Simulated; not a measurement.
ZnAu:
Space group Pm-3m (No. 221); a = b = c = 3.096 Å, α = β = γ = 90.00°

```csv
atom,site,symmetry,x,y,z
Zn,1b,m-3m,0.5000,0.5000,0.5000
Au,1a,m-3m,0.0000,0.0000,0.0000
```

Relaxed with LDA.

**Question.** Decompose the optical modes at the zone centre into irreducible representations, and say which are infrared and Raman allowed.

**Answer.** Point group m-3m: Γ_opt = T1u. Infrared: T1u. Raman: none.

**Question.** Assign frequencies (DFPT, LDA (plane waves, PAW)).

**Answer.** T1u 149 cm⁻¹.

The cell was relaxed with LDA under the symmetry of its start; of distortions, only those at the zone centre were tested. As this level gives no gap, phonon frequencies hold no LO–TO term and depend on the k-mesh and smearing (Fermi–Dirac, 0.1 eV here). Spin–orbit coupling is left out wherever it is not named.

Potentials: the later of the program's two PAW sets.
